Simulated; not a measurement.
## Polymorphs of CsMoN₂

All numbers below come from DFT PBE, scalar-relativistic, plane waves, PAW. All cells share a 420 eV cutoff and Γ-centred k meshes spaced at most about 0.3 Å⁻¹ (about 0.25 or finer for metals, 2π included). Cells run with spin keep no moment; the others have no spin polarisation.

Energies over the elements count from the elements' standard structures at the same level (N₂ as a molecule), with no fitted energy shifts.

These are static total energies at zero pressure. Larger cells and other orderings weren't all tried, so the list isn't exhaustive.

Invented guesses were relaxed alike, and ends that match in structure were merged. ΔE counts from the first row. Coordination counts N atoms around Cs and Mo (those within 1.25 times the shortest such distance or 1.15 times the sum of covalent radii; a plus sign parts nearer from farther groups). The ends were matched against large subsets of the Crystallography Open Database and the Materials Project, so a missing match doesn't prove that a structure is unreported.

| # | reached from | type and space group | atoms | Å³/atom | coordination | ΔE (meV/atom) | gap on mesh (eV) | in databases |
| --- | --- | --- | --- | --- | --- | --- | --- | --- |
| 1 | random cell | Fd-3m (No. 227) | 8 | 20.9 | Cs 12, Mo 4 | 0 | 0.00 | no match |
| 2 | BaZrN2 type (P4/nmm) | P4/nmm (No. 129) | 8 | 20.3 | Cs 4, Mo 1+4 | 122 | 0.00 | no match |
| 3 | random cell | P4_2/mcm (No. 132) | 8 | 23.4 | Cs 4, Mo 4 | 439 | 0.00 | no match |

The lowest: Space group Fd-3m (No. 227), cubic, a = 8.747 Å. Around Cs lie 12 N at 3.63 Å, 4 Cs at 3.79 Å, 4 Mo at 3.79 Å and 6 Mo at 4.37 Å; Mo is surrounded by 4 N at 1.89 Å, 4 Cs at 3.79 Å, 4 Mo at 3.79 Å and 6 Cs at 4.37 Å; N has 2 Mo at 1.89 Å, 6 N at 3.09 Å and 6 Cs at 3.63 Å. Its energy over the elements is −0.44 eV/atom. A negative formation energy is needed for stability but isn't enough: competing phases decide. An observed structure of this formula, if there is one, may be missing.

```cif
data_structure
_symmetry_space_group_name_H-M 'P 1'
_symmetry_Int_Tables_number 1
_cell_length_a 6.1852
_cell_length_b 6.1852
_cell_length_c 6.1852
_cell_angle_alpha 60.000
_cell_angle_beta 60.000
_cell_angle_gamma 60.000
_cell_volume 167.32
loop_
_atom_site_label
_atom_site_type_symbol
_atom_site_fract_x
_atom_site_fract_y
_atom_site_fract_z
_atom_site_occupancy
Cs1 Cs 0.00000 0.00000 0.00000 1
Cs2 Cs 0.25000 0.25000 0.25000 1
Mo1 Mo 0.75000 0.75000 0.75000 1
Mo2 Mo 0.50000 0.50000 0.50000 1
N1 N 0.62500 0.62500 0.62500 1
N2 N 0.62500 0.62500 0.12500 1
N3 N 0.62500 0.12500 0.62500 1
N4 N 0.12500 0.62500 0.62500 1
```

The second: Space group P4/nmm (No. 129), tetragonal, a = 4.053 Å, c = 9.906 Å. Cs has 4 N at 3.01 Å, 4 N at 3.83 Å and 5 Mo at 3.86–3.90 Å; Mo is surrounded by 1 N at 1.73 Å, 4 N at 2.12 Å, 4 Mo at 3.11 Å and 5 Cs at 3.86–3.90 Å; around N on a site of symmetry 4mm lie 1 Mo at 1.73 Å and 4 Cs at 3.01 Å; N on a site of symmetry -4m2 is surrounded by 4 Mo at 2.12 Å. Counting N atoms around Cs and Mo, the first has Cs 12, Mo 4 and the second has Cs 4, Mo 1+4. Cells relaxed within their symmetry can be saddle points.

```yaml
crystal:
  lattice:
    - [4.05289, 0.00000, 0.00000]
    - [0.00000, 4.05289, 0.00000]
    - [0.00000, 0.00000, 9.90633]
  atoms:
    - { symbol: Cs, position: [0.00000, 0.50000, 0.17164] }
    - { symbol: Cs, position: [0.50000, 0.00000, 0.82835] }
    - { symbol: Mo, position: [0.50000, 0.00000, 0.43850] }
    - { symbol: Mo, position: [0.00000, 0.50000, 0.56150] }
    - { symbol: N, position: [0.00000, 0.50000, 0.73624] }
    - { symbol: N, position: [0.50000, 0.00000, 0.26376] }
    - { symbol: N, position: [0.00000, 0.00000, 0.50000] }
    - { symbol: N, position: [0.50000, 0.50000, 0.50000] }
```

Some types were kept out of the candidates beforehand, so the set may lack a known form.
